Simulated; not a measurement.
CdSiP2 (chalcopyrite, I-42d) at seven volumes, DFT-PBEsol with PAW potentials, shape and atoms relaxed at each. One row is withheld.

```tsv
V (Å³/atom)	P (GPa)	gap on the k-mesh (eV)
19.024	9.63	0.97
19.651	?	?
20.278	2.70	1.16
20.905	0.00	1.24
21.532	-2.29	1.31
22.159	-4.22	1.38
22.786	-5.86	1.32
```

Fit the shown pressures and predict the withheld one.

P = (3/2)B₀(x^(7/2) − x^(5/2))[1 + (3/4)(B′ − 4)(x − 1)] with x = (V₀/V)^(2/3). Least squares on the six rows gives V₀ = 20.905 Å³/atom, B₀ = 82.6 GPa, B′ = 4.50. At V = 19.651, x = 1.0421 and P = 5.87 GPa. The run itself gave 5.88 GPa.

Do the same for the gap.

A parabola in y = ln(V/V₀) gives E_g = 1.25 + (2.1)y + (-11)y² eV; at y = -0.0619 that is 1.08 eV. The run gave 1.07 eV. The parabola is only a rough guide: the gap rises steadily up to 22.159 Å³/atom and then drops, which suggests that another band edge takes over there. The fitted curvature mixes the two branches and doesn't describe either one.

Symmetry was held in the PBEsol relaxation. Scalar-relativistic: spin–orbit coupling is off unless named, which matters more the heavier the elements.

Potentials: the later of the program's two PAW sets.
